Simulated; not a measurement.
Input file for the program:

Input:
```yaml
crystal:
  lattice:
    - [1.5340385647, 0.8856775783, 2.4950984904]
    - [-1.5340385647, 0.8856775783, 2.4950984904]
    - [0.0, -1.7713551566, 2.4950984904]
  atoms:
    - { symbol: Ti, position: [0.5, 0.5, 0.5] }
    - { symbol: C, position: [0.0, 0.0, 0.0] }
kpoints:
  mp_grid: { grid: [16, 16, 16] }
basis: { xc_grid: 2 }
hamiltonian:
  xc: pbe
  pseudopotentials: { kind: paw }
scf:
  occupations: { method: gaussian, width: 0.05 }
relax:
  f_tol: 0.01
  max_steps: 60
  cell: { stress_tol: 0.03 }
output: { eigenvalues: true }
```

Output (shortened):

```
Pseudopotential: Ti, paw, valence charge 12
Pseudopotential: C, paw, valence charge 4
Functional definition: PBE
Crystal: 2 atoms, lattice volume = 20.340 Å³
Basis set: ecut = 420 eV, 411 PW (Γ), exchange–correlation on 48×48×48 points (8 copies of the dense FFT grid, shifted against one another)
Bands: 12, of which v1, the nominal top of the filled ones, is band 8 counted from 1 (7 counted from 0)
Symmetry: 12 space group operations
Space group: R-3m (ITA 166), of the structure as read, at distance tolerance 2.7e-5 Å
k-points: 417 of 4096
SCF iter   1: F=—  HF=-2752.271674 eV  |F-HF|=—  |Δ(HF+E_count)|=         —  Δρ=3.76e-3  dr2=2.03e-3  ethr=1.77e-3  ⟨swp⟩=4.3  Hψ=24875  notcnv=0
preconditioner: auto → none
SCF iter   2: F=—  HF=-2752.271199 eV  |F-HF|=—  |Δ(HF+E_count)|=   4.76e-4  Δρ=2.37e-3  dr2=9.33e-4  ethr=1.27e-5  ⟨swp⟩=1.0  Hψ=8340  notcnv=0
SCF iter   3: F=—  HF=-2752.271087 eV  |F-HF|=—  |Δ(HF+E_count)|=   1.11e-4  Δρ=1.77e-4  dr2=2.34e-6  ethr=5.83e-6  ⟨swp⟩=2.0  Hψ=5690  notcnv=0
SCF iter   4: F=—  HF=-2752.271089 eV  |F-HF|=—  |Δ(HF+E_count)|=   1.65e-6  Δρ=2.78e-5  dr2=7.30e-8  ethr=1.47e-8  ⟨swp⟩=2.3  Hψ=7925  notcnv=0
iter 5 did not close the SCF: its close was put off for the readings that it lacked (scf_convergence_deferred on its scf_iter line)
SCF iter   5: F=-2752.271089 eV  HF=-2752.271089 eV  |F-HF|=4.27e-10  |Δ(HF+E_count)|=   3.83e-9  Δρ=5.33e-6  dr2=4.45e-9  ethr=4.56e-10  ⟨swp⟩=2.0  Hψ=8107  notcnv=0
SCF iter   6: F=-2752.271089 eV  HF=-2752.271089 eV  |F-HF|=1.57e-10  |Δ(HF+E_count)|=  4.99e-10  Δρ=1.11e-6  dr2=2.32e-10  ethr=2.78e-11  ⟨swp⟩=2.0  Hψ=15088  notcnv=0
SCF 1 converged in 6 iterations: F = -2752.271089 eV  dr2 = 2.32e-10
relax step   1: F+E_penalty+E_count = -2752.27108884 eV  Δ(F+E_penalty+E_count) = +0.000e0 eV  max|allowed force component| = 0.0 eV/Å  Δτ_max = 0.0000 Å  P = -0.038 GPa  Ω = 20.340 Å³  (6 SCF iters, dr2 threshold 1.00e-7 eV, accepted)
Crystal: 2 atoms, lattice volume = 20.337 Å³
iter 1 solved again at ethr=3.86e-7 eV; its pass at ethr=3.10e-3 eV (dr2=6.17e-5 eV) is discarded
SCF iter   1: F=—  HF=-2752.271181 eV  |F-HF|=—  |Δ(HF+E_count)|=         —  Δρ=7.32e-4  dr2=5.63e-5  ethr=3.86e-7  ⟨swp⟩=2.0  Hψ=34013  notcnv=0
preconditioner: auto → none
SCF iter   2: F=—  HF=-2752.271169 eV  |F-HF|=—  |Δ(HF+E_count)|=   1.18e-5  Δρ=2.97e-4  dr2=7.68e-6  ethr=3.52e-7  ⟨swp⟩=1.2  Hψ=5255  notcnv=0
iter 3 did not close the SCF: its close was put off for the readings that it lacked (scf_convergence_deferred on its scf_iter line)
SCF iter   3: F=-2752.271169 eV  HF=-2752.271168 eV  |F-HF|=5.03e-8  |Δ(HF+E_count)|=   6.97e-7  Δρ=3.81e-5  dr2=1.06e-7  ethr=4.80e-8  ⟨swp⟩=1.2  Hψ=5277  notcnv=0
iter 4 did not close the SCF: its close was put off for the readings that it lacked (scf_convergence_deferred on its scf_iter line)
SCF iter   4: F=-2752.271169 eV  HF=-2752.271169 eV  |F-HF|=7.91e-11  |Δ(HF+E_count)|=   3.84e-8  Δρ=2.78e-6  dr2=7.95e-10  ethr=6.66e-10  ⟨swp⟩=1.8  Hψ=5701  notcnv=0
iter 5 did not close the SCF: its close was put off for the readings that it lacked (scf_convergence_deferred on its scf_iter line)
SCF iter   5: F=-2752.271169 eV  HF=-2752.271169 eV  |F-HF|=5.46e-12  |Δ(HF+E_count)|=  4.82e-11  Δρ=4.51e-7  dr2=1.87e-11  ethr=4.97e-12  ⟨swp⟩=2.6  Hψ=7696  notcnv=0
SCF iter   6: F=-2752.271169 eV  HF=-2752.271169 eV  |F-HF|=4.55e-13  |Δ(HF+E_count)|=  9.09e-13  Δρ=5.97e-8  dr2=2.77e-13  ethr=1.00e-12  ⟨swp⟩=1.0  Hψ=11687  notcnv=0
SCF 2 converged in 6 iterations: F = -2752.271169 eV  dr2 = 2.77e-13
relax step   2: F+E_penalty+E_count = -2752.27116850 eV  Δ(F+E_penalty+E_count) = -7.966e-5 eV  max|allowed force component| = 0.0 eV/Å  Δτ_max = 0.0000 Å  P = -0.007 GPa  Ω = 20.337 Å³  energy of the carried Pulay correction = +5.640e-6 eV  (6 SCF iters, dr2 …
Crystal: 2 atoms, lattice volume = 20.337 Å³
iter 1 solved again at ethr=7.54e-8 eV; its pass at ethr=3.10e-3 eV (dr2=1.21e-5 eV) is discarded
SCF iter   1: F=—  HF=-2752.271293 eV  |F-HF|=—  |Δ(HF+E_count)|=         —  Δρ=3.24e-4  dr2=1.10e-5  ethr=7.54e-8  ⟨swp⟩=2.1  Hψ=33185  notcnv=0
preconditioner: auto → none
SCF iter   2: F=—  HF=-2752.271292 eV  |F-HF|=—  |Δ(HF+E_count)|=   1.74e-6  Δρ=1.31e-4  dr2=1.48e-6  ethr=6.88e-8  ⟨swp⟩=1.2  Hψ=5248  notcnv=0
iter 3 did not close the SCF: its close was put off for the readings that it lacked (scf_convergence_deferred on its scf_iter line)
SCF iter   3: F=-2752.271292 eV  HF=-2752.271292 eV  |F-HF|=9.74e-9  |Δ(HF+E_count)|=   1.36e-7  Δρ=1.72e-5  dr2=2.18e-8  ethr=9.26e-9  ⟨swp⟩=1.2  Hψ=5246  notcnv=0
iter 4 did not close the SCF: its close was put off for the readings that it lacked (scf_convergence_deferred on its scf_iter line)
SCF iter   4: F=-2752.271292 eV  HF=-2752.271292 eV  |F-HF|=9.09e-12  |Δ(HF+E_count)|=   7.44e-9  Δρ=1.24e-6  dr2=1.66e-10  ethr=1.36e-10  ⟨swp⟩=1.8  Hψ=5670  notcnv=0
iter 5 did not close the SCF: its close was put off for the readings that it lacked (scf_convergence_deferred on its scf_iter line)
SCF iter   5: F=-2752.271292 eV  HF=-2752.271292 eV  |F-HF|=0.00e0  |Δ(HF+E_count)|=  3.64e-12  Δρ=1.93e-7  dr2=3.17e-12  ethr=1.04e-12  ⟨swp⟩=2.3  Hψ=6361  notcnv=0
SCF iter   6: F=-2752.271292 eV  HF=-2752.271292 eV  |F-HF|=4.55e-13  |Δ(HF+E_count)|=    0.00e0  Δρ=2.15e-8  dr2=5.33e-14  ethr=1.00e-12  ⟨swp⟩=1.0  Hψ=11676  notcnv=0
SCF 3 converged in 6 iterations: F = -2752.271292 eV  dr2 = 5.33e-14
relax step   3: F+E_penalty+E_count = -2752.27129152 eV  Δ(F+E_penalty+E_count) = -1.230e-4 eV  max|allowed force component| = 0.0 eV/Å  Δτ_max = 0.0000 Å  P = -0.006 GPa  Ω = 20.337 Å³  energy of the carried Pulay correction = +5.075e-6 eV  (6 SCF iters, dr2 …
Crystal: 2 atoms, lattice volume = 20.337 Å³
iter 1 solved again at ethr=7.70e-10 eV; its pass at ethr=3.10e-3 eV (dr2=1.23e-7 eV) is discarded
SCF iter   1: F=—  HF=-2752.271307 eV  |F-HF|=—  |Δ(HF+E_count)|=         —  Δρ=9.43e-6  dr2=1.81e-9  ethr=7.70e-10  ⟨swp⟩=3.1  Hψ=38865  notcnv=0
preconditioner: auto → none
SCF iter   2: F=—  HF=-2752.271308 eV  |F-HF|=—  |Δ(HF+E_count)|=   7.14e-7  Δρ=4.79e-6  dr2=4.52e-10  ethr=1.13e-11  ⟨swp⟩=2.0  Hψ=6467  notcnv=0
iter 3 did not close the SCF: its close was put off for the readings that it lacked (scf_convergence_deferred on its scf_iter line)
SCF iter   3: F=-2752.271308 eV  HF=-2752.271308 eV  |F-HF|=1.36e-12  |Δ(HF+E_count)|=   3.37e-9  Δρ=1.49e-7  dr2=1.43e-12  ethr=2.82e-12  ⟨swp⟩=2.0  Hψ=6675  notcnv=0
iter 4 did not close the SCF: its close was put off for the readings that it lacked (scf_convergence_deferred on its scf_iter line)
SCF iter   4: F=-2752.271308 eV  HF=-2752.271308 eV  |F-HF|=4.55e-13  |Δ(HF+E_count)|=  1.82e-12  Δρ=3.27e-8  dr2=5.81e-14  ethr=1.00e-12  ⟨swp⟩=1.0  Hψ=5004  notcnv=0
iter 5 did not close the SCF: its close was put off for the readings that it lacked (scf_convergence_deferred on its scf_iter line)
SCF iter   5: F=-2752.271308 eV  HF=-2752.271308 eV  |F-HF|=0.00e0  |Δ(HF+E_count)|=  9.09e-13  Δρ=6.61e-9  dr2=3.15e-15  ethr=1.00e-12  ⟨swp⟩=1.0  Hψ=5004  notcnv=0
iter 6 did not close the SCF: its close was put off for the readings that it lacked (scf_convergence_deferred on its scf_iter line)
SCF iter   6: F=-2752.271308 eV  HF=-2752.271308 eV  |F-HF|=0.00e0  |Δ(HF+E_count)|=    0.00e0  Δρ=9.51e-10  dr2=1.97e-16  ethr=1.00e-12  ⟨swp⟩=1.0  Hψ=5004  notcnv=0
SCF iter   7: F=-2752.271308 eV  HF=-2752.271308 eV  |F-HF|=4.55e-13  |Δ(HF+E_count)|=  4.55e-13  Δρ=1.11e-10  dr2=1.53e-18  ethr=1.00e-12  ⟨swp⟩=1.9  Hψ=12247  notcnv=0
SCF 4 converged in 7 iterations: F = -2752.271308 eV  dr2 = 1.53e-18
relax step   4: F+E_penalty+E_count = -2752.27130807 eV  Δ(F+E_penalty+E_count) = -1.655e-5 eV  max|allowed force component| = 0.0 eV/Å  Δτ_max = 0.0000 Å  P = -0.007 GPa  Ω = 20.337 Å³  stress off target by 1.37e-2 GPa  SCF on the basis re-selected at this …
basis re-selected at this cell: Δ(F+E_penalty+E_count) = -1.655e-5 eV, ΔP =  0.000 GPa vs the last step
the relaxation is at rest under the 12 symmetry operations that the run kept from its start: a minimum is not shown …
SCF converged after 7 iterations
Stability not checked: this state was not tested for a lower state beside it, because too few of the mixer's solves of this state at the end of the SCF gave a …
Free energy (F): -2752.271308 eV
Harris-Foulkes:  -2752.271308 eV  (|F-HF|=4.55e-13)
Internal energy: -2752.270551 eV  (E = F + TS)
E sigma→0 (E₀):  -2752.270930 eV
Entropy (-TS):   -0.000757 eV (-0.378 meV/atom)
Fermi energy:    14.666379 eV
--- Per-component energies (eV) ---
  E_band       = -111.210943
  E_kinetic    = 362.269191
  E_local      = -776.034788  (includes V_loc(G=0)·N_el)
  E_nonlocal   = 31.956741
  E_hartree    = 314.944221
  E_xc         = -147.402853
  E_vxc        = -184.077801  (∫ρ·V_xc dr)
  E_paw        = -1145.231013  (= ΣΔE_a)
  E_vpaw       = -175.212879  (= ΣTr[D̂ρ^β])
  E_aug_tail   = 0.000151  (compensation charges beyond the density's cutoff)
  E_ewald      = -1392.772202
  E_smearing   = -0.000757  (= −TS)
  E_closure    =  0.000000  (closes the sum)
  Σ components = -2752.271308   (vs F -2752.271308, Δ=0.00e0)
  [band-id]    e_kinetic+e_local+e_nonlocal+2·e_hartree+e_vxc+e_vpaw+e_augmentation_tail = -111.210943   (vs E_band -111.210943, Δ=-3.72e-8)
--- Forces (eV/Å), atoms counted from 1 ---
  atom   1  Ti     0.00000000     0.00000000     0.00000000
  atom   2  C      0.00000000     0.00000000     0.00000000
  max |Σ_I F_I| component: 0.0 eV/Å
--- Stress (GPa, compression-positive) ---
       -0.013725       0.000000       0.000000
        0.000000      -0.013725       0.000000
        0.000000       0.000000       0.007198
  P = ⅓ Tr σ = -0.0068 GPa (-0.068 kbar)
--- Band table (eV; the first three rows and the last of 417) ---
  k-point 0: bands = ["-41.8741", "-17.9088", "-17.9088", "-17.9087", "2.2796", "15.3739", "15.3739", "15.3745", "16.3481", "16.3481", "16.3487", "16.3980"]
  k-point 1: bands = ["-41.8714", "-17.9284", "-17.9106", "-17.9106", "2.3683", "14.9270", "15.1629", "15.1636", "15.7068", "15.7071", "16.5908", "17.3792"]
  k-point 2: bands = ["-41.8635", "-17.9840", "-17.9158", "-17.9158", "2.6286", "14.0481", "14.3928", "14.3934", "15.7898", "15.7902", "16.9222", "18.4419"]
  k-point 416: bands = ["-41.8011", "-18.4055", "-17.9565", "-17.9565", "5.7590", "8.8424", "11.7803", "11.7803", "17.5980", "17.5980", "18.7790", "22.8303"]
--- Relaxed structure (3 steps of the walk, 3 accepted, 1 SCFs on fresh bases) ---
  F+E_penalty+E_count = -2752.27130807 eV   max|allowed force component| = 0.0 eV/Å   (the final SCF, on the basis selected at the relaxed cell)
  cell:  # Å, volume = 20.3374 Å³
    - [1.5319710353510936, 0.8844838896506636, 2.5015224368638243]
    - [-1.5319710353510936, 0.8844838896506636, 2.5015224368638243]
    - [2.265691692468547e-19, -1.7689677793013272, 2.5015224368638243]
  atoms:
    - { symbol: Ti, position: [0.5, 0.5, 0.5] }
    - { symbol: C, position: [0.0, 0.0, 0.0] }
```

Cost: very roughly 40 core-seconds on shared cores.

Space group Fm-3m (rock salt). The cell was relaxed with PBE under the symmetry of its start. No spin polarisation was allowed.

Potentials: the later of the program's two PAW sets.

The program is a plane-wave DFT code.
